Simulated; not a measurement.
Data:

PbS:
Space group F-43m (No. 216); a = 6.6018 Å, b = 6.6018 Å, c = 6.6018 Å, α = 90.00°, β = 90.00°, γ = 90.00°

```json
[
 {"atom": "S", "site": "4d", "symmetry": "-43m", "x": "0.7500", "y": "0.7500", "z": "0.7500"},
 {"atom": "Pb", "site": "4a", "symmetry": "-43m", "x": "0.0000", "y": "0.0000", "z": "0.0000"}
]
```
(The calculation used a cell of 2 atoms; values per cell refer to that cell.)

This is the r²SCAN-relaxed structure.

### Question
All from the unnamed program at the r²SCAN level (PAW), unless another level is named. Give the Bader charges.

### Answer
S -1.03, Pb +1.03 e.

The start of the workflow was typed in or built on a structure type; neither database checked (COD, Materials Project) lists it. It is not the phase usual at ambient conditions (space group No. 225). The cell was relaxed with r²SCAN under the symmetry of its start. At this level the phase is mechanically unstable. Scalar-relativistic: spin–orbit coupling is off unless named, which matters more the heavier the elements.

Potentials: the earlier of the program's two PAW sets. The files were generated under PBE; for other functionals the program regenerates the frozen cores, and for LDA and PBEsol the local potential too.
